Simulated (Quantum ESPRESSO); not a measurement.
**Quadrupole interaction in NaTaO₃**

```yaml
crystal:
  lattice:
    - [5.47713, 0.00000, 0.00000]
    - [0.00000, 5.47713, 0.00000]
    - [0.00000, 0.00000, 3.95914]
  atoms:
    - { symbol: Na, position: [0.00000, 0.50000, 0.50000] }
    - { symbol: Na, position: [0.50000, 0.00000, 0.50000] }
    - { symbol: Ta, position: [0.00000, 0.00000, 0.00000] }
    - { symbol: Ta, position: [0.50000, 0.50000, 0.00000] }
    - { symbol: O, position: [0.69662, 0.19662, 0.00000] }
    - { symbol: O, position: [0.30338, 0.80338, 0.00000] }
    - { symbol: O, position: [0.80338, 0.69662, 0.00000] }
    - { symbol: O, position: [0.19662, 0.30338, 0.00000] }
    - { symbol: O, position: [0.00000, 0.00000, 0.50000] }
    - { symbol: O, position: [0.50000, 0.50000, 0.50000] }
```
The cell comes from the Materials Project (a computed structure). It is NaTaO3 in P4/mbm; whether this form has been observed was not checked. Stability against distortions was not tested. The run has no spin polarisation.

Computed: field gradients by the PAW reconstruction of the field gradient on a scalar-relativistic PBE ground state (a modified build of Quantum ESPRESSO, JTH datasets), 30 Ha, k-mesh 4×4×6 through Γ.

```csv
site,site symmetry,Vzz (a.u.),η_Q,∣C_Q∣ (MHz)
"Na (atoms 1, 2)",mmm,0.109,0.49,2.66 (²³Na)
"Ta (atoms 3, 4)",4/m,0.046,0.00,34.4 (¹⁸¹Ta)
"O1 (atoms 5, 6, 7, 8)",m2m,0.135,0.32,0.81 (¹⁷O)
"O2 (atoms 9, 10)",4/m,0.127,0.00,0.76 (¹⁷O)
```

Quadrupole moments taken as inputs (sizes, barn, from the tables of PySCF and pymatgen): ²³Na 0.104, ¹⁸¹Ta 3.17, ¹⁷O 0.0256.

Convention: |Vzz| is the largest principal value, η_Q = (Vxx − Vyy)/Vzz, |C_Q| = |eQVzz/h|. Cores are frozen. Against all-electron runs on small test molecules, this scheme's |Vzz| missed by −2 to +6 % on O. Na, Ta had no test against all-electron runs. Spin–orbit coupling is left out, a limit on Ta.
